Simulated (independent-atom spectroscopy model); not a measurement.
MnBiS₂Br: ion backscattering

Material: MnBiS₂Br, density 5.65 g/cm³ (from a DFT-relaxed cell). Simulated ion backscattering from a thin film (Rutherford cross sections with L'Ecuyer screening, mean atomic weights, no energy loss or resonances); ideal resolution, and atoms about as light as the ion give no peak.

Input settings:

```yaml
task: "rbs"
elements: ["Mn", "Bi", "S", "Br"]
counts: [1, 1, 2, 1]
density: 5.65   # g/cm^3
ion: "He"
ion_energy: 1.5   # MeV
scattering_angle: 150   # deg
```

Conditions: 1.5 MeV ⁴He ions, scattering angle 150°.

```
energy (keV)  assignment  relative intensity  kinematic factor  cross section (b/sr)
         939           S                 7.4            0.6259                 0.657
        1142          Mn                 9.2            0.7615                  1.63
        1244          Br                18.0            0.8293                  3.20
        1397          Bi               100.0            0.9310                  17.8
```

Task: How do the shares of the listed intensity compare with the atomic fractions?

Result: Bi: 74.3 % of the intensity, 20.0 % of the atoms; Br: 13.4 % of the intensity, 20.0 % of the atoms; Mn: 6.8 % of the intensity, 20.0 % of the atoms; S: 5.5 % of the intensity, 40.0 % of the atoms. The Rutherford cross section grows roughly as Z².
